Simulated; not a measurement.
Values for one crystal, relaxed and computed with PBEsol (plane waves, PAW); other levels are named.

- Volume per atom: 15.10 Å³
- Electronic character: metallic (no gap)
- Density of states at the Fermi level: 0.72 states/eV per atom (mean over ±0.08 eV)
- Debye temperature from the elastic constants: 376 K
- Gap with spin–orbit coupling: none (metallic)
- Bulk modulus (Birch–Murnaghan fit): 323 GPa
- Pressure derivative B′: 4.7

**Question.** Which compound is it?
(A) MoW, rock salt
(B) CoPtW, P3m1 (Co on 1a, Pt on 1b, W on 1c)
(C) PtW, L1₀ or tetragonal B2
(D) FePt, L1₀ or tetragonal B2

**Answer.** C, PtW, L1₀ or tetragonal B2

Space group P4/mmm (L1₀ or tetragonal B2). The start of the workflow was typed in or built on a structure type; neither database checked (COD, Materials Project) lists it. Whether it is the stable phase at ambient conditions was not checked. The PBEsol relaxation kept the symmetry of its start; of distortions, only those at the zone centre were tested. No spin polarisation was allowed. As this level gives no gap, shear constants depend on the k-mesh and smearing (Fermi–Dirac, 0.1 eV here). On the denser mesh and wider smearing of the elastic run this cell carries a stress of 0.3 GPa. Scalar-relativistic: spin–orbit coupling is off unless named, which matters more the heavier the elements.

Potentials: the earlier of the program's two PAW sets. The files were generated under PBE; for other functionals the program regenerates the frozen cores, and for LDA and PBEsol the local potential too.
